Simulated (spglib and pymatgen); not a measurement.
Space group Pm-3m (No. 221); a = b = c = 4.0484 Å, α = β = γ = 90.00°

| atom | site | symmetry | x | y | z |
|---|---|---|---|---|---|
| Ba | 1b | m-3m | 0.5000 | 0.5000 | 0.5000 |
| Mo | 1a | m-3m | 0.0000 | 0.0000 | 0.0000 |
| O | 3d | 4/mm.m | 0.0000 | 0.0000 | 0.5000 |

In a 2×2×2 supercell of the conventional cell, repeated periodically, the Mo atom at (0.0000, 0.0000, 0.0000) of the first cell is removed; no atom relaxes.

Question: Give the symmetry of the changed crystal and its independent sites.

Answer: Cubic, point group m-3m (order 48, from 48), Pearson symbol cP39. Geometry alone; nothing is said of energy. Sites in one of the equivalent settings:

Space group Pm-3m (No. 221); a = b = c = 8.097 Å, α = β = γ = 90.00°

```
atom  site  symmetry       x       y       z
----  ----  --------  ------  ------  ------
Ba      8g       .3m  0.2500  0.2500  0.2500
Mo      3d    4/mm.m  0.0000  0.0000  0.5000
Mo      3c    4/mm.m  0.0000  0.5000  0.5000
Mo      1b      m-3m  0.5000  0.5000  0.5000
O       6e      4m.m  0.0000  0.0000  0.2500
O      12h     mm2..  0.0000  0.2500  0.5000
O       6f      4m.m  0.2500  0.5000  0.5000
```

Coordinates from mp-19322 of the Materials Project (computed, not measured). (spglib and pymatgen; tolerance 0.01 Å.)
